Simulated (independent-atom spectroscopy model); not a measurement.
YbAl₈Cr₄: ion backscattering

Material: YbAl₈Cr₄, density 4.869 g/cm³ (from a DFT-relaxed cell). Calculated for a thin film: kinematic factor at the mean atomic weight, Rutherford cross section in the laboratory frame with L'Ecuyer screening, area = atoms × cross section. Energy loss, isotope splitting and nuclear resonances are left out, resolution is ideal, and atoms about as light as the ion give no peak.

Conditions: 3 MeV ⁷Li ions, scattering angle 170°.

| energy (keV) | assignment | relative intensity | kinematic factor | cross section (b/sr) |
| --- | --- | --- | --- | --- |
| 1043 | Al | 24.4 | 0.3476 | 0.193 |
| 1750 | Cr | 46.0 | 0.5834 | 0.728 |
| 2554 | Yb | 100.0 | 0.8513 | 6.33 |
